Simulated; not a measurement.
LaScHO2 in space group P4/mmm (No. 123; La on 1d, Sc on 1a, O on 2f, H on 1b), r²SCAN (plane waves, PAW), all energies at zero smearing, with the estimated change up to a 700 eV cutoff added, with one set of potentials and settings (totals compare only within such a set). Cell of 5 atoms (1 La, 1 Sc, 2 O, 1 H): -9566.227 eV.

```
element                            reference phase  E (eV/atom)
-------  -----------------------------------------  -----------
La                   P6_3/mmc, 4 atoms in the cell   -6264.8722
Sc                   P6_3/mmc, 2 atoms in the cell   -2140.5631
O        C2/m, 4 atoms in the cell, spin-polarised    -566.0346
H                  P2_12_12_1, 8 atoms in the cell     -15.9453
```

Formation energy per atom, worked out: (-9566.227 − 1×(-6264.8722) − 1×(-2140.5631) − 2×(-566.0346) − 1×(-15.9453))/5 = -2.555 eV/atom (-247 kJ per mol of atoms), at 0 K, without zero-point energy or fitted corrections.

The start of the workflow was typed in or built on a structure type; neither database checked (COD, Materials Project) lists it. Its standing as an ambient phase is unchecked. Symmetry was held in the r²SCAN relaxation; its stability against distortions is not shown here. The run is not spin-polarised. The references are the lowest solids computed at this level, not always the standard phases (solids in place of the gases). Spin–orbit coupling is left out wherever it is not named.

Potentials: the earlier of the program's two PAW sets. The files were generated under PBE; for other functionals the program regenerates the frozen cores, and for LDA and PBEsol the local potential too.
